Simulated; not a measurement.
HfO2 in space group Pbca (No. 61; Hf on 8c, O on 8c, O on 8c) under volume change, plane-wave PAW r²SCAN, shape and atoms relaxed at each volume.

```
V (Å³/atom)  E − E(relaxed) (meV/atom)  P (GPa)  gap on the k-mesh (eV)
-----------  -------------------------  -------  ----------------------
10.054                               …        …                       …
10.386                            32.3    16.23                    5.11
10.717                             7.8     7.66                    4.98
11.048                             0.0     0.01                    4.84
11.380                               …        …                       …
11.711                            27.1   -12.49                    4.61
12.043                            58.1   -17.29                    4.53
```

Task: Fill in the missing entries.

Result: 
- 11.380, E − E(relaxed) (meV/atom): 7.1
- 11.380, P (GPa): -6.71
- 11.380, gap on the k-mesh (eV): 4.71
- 10.054, E − E(relaxed) (meV/atom): 75.5
- 10.054, P (GPa): 25.67
- 10.054, gap on the k-mesh (eV): 5.24

Task: What does a third-order Birch–Murnaghan fit give for V₀, B₀ and B′?

Result: V₀ = 11.05 Å³/atom, B₀ = 234 GPa, B′ = 3.3.

Task: How does the gap respond to pressure, taking one straight-line slope in ln V over the whole volume range?

Result: dE_g/d ln V ≈ -4.0 eV, so dE_g/dP = −(dE_g/d ln V)/B₀ ≈ 17 meV/GPa (for the gap sampled on this mesh; an average over the range, as the slope is steeper near equilibrium and flatter in the expanded cells).

The first step of the workflow began from a Materials Project structure, measured or hypothetical; the Crystallography Open Database files this formula in space group No. 61, but the cells were not matched. It is not the phase usual at ambient conditions (monoclinic, space group No. 14). Symmetry was held in the r²SCAN relaxation; its stability against distortions is not shown here. The run is not spin-polarised. Scalar-relativistic: spin–orbit coupling is off unless named, which matters more the heavier the elements.

Potentials: the earlier of the program's two PAW sets. The files were generated under PBE; for other functionals the program regenerates the frozen cores, and for LDA and PBEsol the local potential too.
